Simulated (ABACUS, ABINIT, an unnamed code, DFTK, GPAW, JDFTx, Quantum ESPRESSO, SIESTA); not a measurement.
## ZrB: 8 runs at one level of theory

```
Zr B
1.0
     0.00000    2.32500    2.32500
     2.32500    0.00000    2.32500
     2.32500    2.32500    0.00000
Zr B
1 1
Direct
  0.00000 0.00000 0.00000
  0.50000 0.50000 0.50000
```

Alike in all runs: task single point; functional PBE; k mesh 10 × 10 × 10; occupations fermi-dirac, width 0.05 eV; no spin polarisation; no spin-orbit coupling. Pressure is positive in compression and, in plane waves, holds the error of the finite cutoff, which the unnamed code's Pulay term estimates and takes out.

```csv
program and potentials,plane-wave cutoff (eV),notes,band gap (eV),pressure (GPa)
"SIESTA, files PseudoDojo sr-pbe-0.4.1-standard, DZP (energy shift 0.003 Ry; two zetas on semicore shells)",-,atomic basis,no gap,35.66
"unnamed code, unnamed-code PAW (earlier soft set)",420,Pulay term of +0.06 GPa included,no gap,34.64
"ABACUS, PseudoDojo NC SR 0.4.1 PBE standard, plane waves",1034,-,no gap,34.61
"JDFTx, PseudoDojo-SR-PBE-0.5-standard",1034,-,no gap,34.61
"DFTK, PseudoDojo SR PBE 0.4.1 standard (PBE)",1034,-,no gap,34.58
"GPAW, GPAW PAW data sets (gpaw-data 1.2.1)",800,-,no gap,33.94
"Quantum ESPRESSO, SSSP 1.3 efficiency PBE",748,-,no gap,34.34
"ABINIT, JTH PAW PBE v2.0",463,-,no gap,34.46
```

None finds a gap. The pressure spans 33.94 (GPAW, GPAW PAW data sets (gpaw-data 1.2.1)) to 35.66 GPa (SIESTA, files PseudoDojo sr-pbe-0.4.1-standard, DZP (energy shift 0.003 Ry; two zetas on semicore shells)). The cell lies far from this level's equilibrium. Rows in atomic bases carry the error of their basis and grid, which can be large.

Differences between rows come from potentials, basis sets and numerical settings, since the functional is the same but for its coding. Runs on potential files found faulty are left out.

Cost (inputs of 2 atoms): PBE single point in the unnamed code, 1.4 s on one thread. The times give a sense of scale. The hosts were shared, so the times are rough. The unnamed code was a development build. The version of Quantum ESPRESSO was 7.5.
